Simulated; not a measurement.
Li (hcp (Mg type)) was relaxed and computed twice (plane waves, PAW), once with PBE and once with PBE+D3(BJ).

|  | run 1 | run 2 |
|---|---|---|
| cell | a = b = 3.054 Å, c = 5.004 Å, α = β = 90.00°, γ = 120.00° | a = 2.9537 Å, b = 2.9537 Å, c = 4.8355 Å, α = 90.00°, β = 90.00°, γ = 120.00° |

Q: Which run used which functional?

A: Run 1 is PBE, run 2 is PBE+D3(BJ).

Not the usual ambient phase: Li, hcp (Mg type). All cells were relaxed under the symmetry of their starts (and spin orders); stability against distortions was not tested throughout.

Potentials: the later of the program's two PAW sets.

The program is a plane-wave DFT code.
